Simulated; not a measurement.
DyRh, relaxation

input.yaml:

```yaml
crystal:
  lattice:
    - [3.34846602, 0.0, 0.0]
    - [0.0, 3.34846602, 0.0]
    - [0.0, 0.0, 6.69693204]
  atoms:
    - { symbol: Dy, position: [0.0, 0.0, 0.0], spin: 4.9 }
    - { symbol: Dy, position: [0.0, 0.0, 0.5], spin: 4.9 }
    - { symbol: Rh, position: [0.5, 0.5, 0.25] }
    - { symbol: Rh, position: [0.5, 0.5, 0.75] }
kpoints:
  mp_grid: { grid: [5, 5, 3], shift: [0, 0, 0] }
magnetization:
  spin_polarized: true
scf:
  occupations: { method: fermi_dirac, width: 0.0985 }
  max_iter: many
hamiltonian:
  pseudopotentials: { kind: paw }
  xc: pbe
  hubbard:
    projectors: all-electron-ortho-atomic
    sites: [{ species: Dy, l: f, u_eff: 2.01 }]
basis:
  ecutwfc: 420
output:
  forces: true
  stress: true
  eigenvalues: true
relax:
  max_steps: 40
  cell: {}
```

Run with:

```bash
dft run input.yaml --threads 1 --pin off --max-ram 2560MiB --backend cpu --events-out ev --progress --plain --runs-dir out
```

Origin of the cell: a database entry, scaled a little.

Output:

```
Error: YAML parse error: error: line 17 column 13: invalid u64
  --> <input>:17:13
   |
15 | scf:
16 |   occupations: { method: fermi_dirac, width: 0.0985 }
17 |   max_iter: many
   |             ^ invalid u64
18 | hamiltonian:
19 |   pseudopotentials: { kind: paw }
   |
```

What went wrong?

It holds a value of the wrong type: `scf.max_iter` typed as many. The program refused the input.

The run behind this (4 atoms in its input) lasted 0.02 s of wall time on one thread of Intel Xeon Platinum 8259CL (Skylake/Cascade Lake). The host was shared, so the time is rough. The program was a development build.
